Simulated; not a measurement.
Task: Each is relaxed and computed with DFT-PBEsol with PAW potentials. Which is the only metal?
(A) SnC, wurtzite
(B) RuC, CsCl type
(C) MgO, CsCl type
(D) NaCl, CsCl type

Result: B, RuC, CsCl type. RuC: metal; NaCl: gap 4.00 eV (indirect); SnC: gap 0.96 eV (direct); MgO: gap 2.47 eV (indirect). Constructed cells (a structure type filled with these elements, in neither database checked): RuC, CsCl type. Typed or built starts, not in the databases checked: SnC, wurtzite. Not the usual ambient phase: NaCl, CsCl type; MgO, CsCl type. Unstable at this level: RuC, CsCl type; NaCl, CsCl type; MgO, CsCl type. All cells were relaxed under the symmetry of their starts (and spin orders); stability against distortions was not tested throughout. Rows with no word on spin ran without spin polarisation. Spin–orbit coupling is left out wherever it is not named.

Potentials: the earlier of the program's two PAW sets. The files were generated under PBE; for other functionals the program regenerates the frozen cores, and for LDA and PBEsol the local potential too.
